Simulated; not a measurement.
An input:

Input:
```yaml
crystal:
  lattice:
    - [0.0, 1.7768779071, 1.7768779071]
    - [1.7768779071, 0.0, 1.7768779071]
    - [1.7768779071, 1.7768779071, 0.0]
  atoms:
    - { symbol: C, position: [0.75, 0.75, 0.75] }
    - { symbol: C, position: [0.5, 0.5, 0.5] }
kpoints:
  mp_grid: { grid: [13, 13, 13] }
  band_path:
    path:
      - [[0.0, 0.0, 0.0], [0.5, 0.0, 0.5], [0.625, 0.25, 0.625]]  # Γ-X-U
      - [[0.375, 0.375, 0.75], [0.0, 0.0, 0.0], [0.5, 0.5, 0.5], [0.5, 0.25, 0.75], [0.5, 0.0, 0.5]]  # K-Γ-L-W-X
      - [VBM, CBM]
    npoints: 18
basis: { xc_grid: 2 }
hamiltonian:
  xc: pbesol
  pseudopotentials: { kind: paw }
scf:
  n_extra_bands: 8
  convergence: { dr2_threshold: 0.0000000001 }
  occupations: { method: fixed }
checkpoint: { write: static.run }
output:
  forces: true
  stress: true
  eigenvalues: true
  cutoff_correction: 700 eV
  dos:
    e_range: [-15.0, 12.0]
    de: 0.05
    nscf_kmesh: { grid: [20, 20, 20] }
    projected: { site_lists: { cell: [C] } }
```

Problem. How many symmetry operations and irreducible k-points will the run report?

Solution. 48 operations, 84 of 2197 k-points.

Problem. With a cutoff of 420 eV, how many plane waves at Γ?

Solution. 229.

It took about 4 core-seconds (a rough figure) on shared server cores.

Space group Fd-3m (diamond). The PBEsol relaxation kept the symmetry of its start.

Potentials: the later of the program's two PAW sets.

The program is a plane-wave DFT code.
